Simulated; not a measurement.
ZnAu (CsCl type, Pm-3m), a = b = c = 3.0957 Å, α = β = γ = 90.00°.

Relaxed with LDA.

Q: Decompose the optical modes at the zone centre into irreducible representations, and say which are infrared and Raman allowed.

A: Point group m-3m: Γ_opt = T1u. Infrared: T1u. Raman: none.

Q: Assign frequencies (DFPT, LDA in a plane-wave PAW code).

A: T1u 149 cm⁻¹.

Symmetry was held in the LDA relaxation; of distortions, only those at the zone centre were tested. As this level gives no gap, phonon frequencies hold no LO–TO term and depend on the k-mesh and smearing (Fermi–Dirac, 0.1 eV here). Scalar-relativistic: spin–orbit coupling is off unless named, which matters more the heavier the elements.

Potentials: the later of the program's two PAW sets.
